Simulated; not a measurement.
An input:

Input:
```yaml
crystal:
  lattice:
    - [1.4417182004, 0.8323763911, 7.2066082986]
    - [-1.4417182004, 0.8323763911, 7.2066082986]
    - [0.0, -1.6647527822, 7.2066082986]
  atoms:
    - { symbol: Ag, position: [0.0, 0.0, 0.0] }
    - { symbol: Ag, position: [0.7777039189, 0.7777039189, 0.7777039189] }
    - { symbol: Ag, position: [0.2222960811, 0.2222960811, 0.2222960811] }
kpoints:
  mp_grid: { grid: [16, 16, 16] }
hamiltonian:
  xc: r2scan
  pseudopotentials: { paw: { folder: ./paw }, kind: paw }
scf:
  occupations: { method: gaussian, width: 0.1 }
relax:
  f_tol: 0.01
  max_steps: 60
  cell: { stress_tol: 0.015 }
output: { eigenvalues: true }
```

Problem. How many symmetry operations and irreducible k-points will the run report?

Solution. 12 operations, 417 of 4096 k-points.

Problem. With a cutoff of 500 eV, how many plane waves at Γ?

Solution. 1317.

It took roughly 5 core-minutes on shared server cores.

Space group R-3m (9R (Sm type)). The first step of the workflow began from a Materials Project structure, measured or hypothetical; the Crystallography Open Database copy checked does not list it. It is not the phase usual at ambient conditions (space group No. 225). The r²SCAN relaxation kept the symmetry of its start; whether a distortion lowers the energy is not shown. No spin polarisation was allowed.

Potentials: the earlier of the program's two PAW sets. The files were generated under PBE; for other functionals the program regenerates the frozen cores, and for LDA and PBEsol the local potential too.

The program is a plane-wave DFT code.
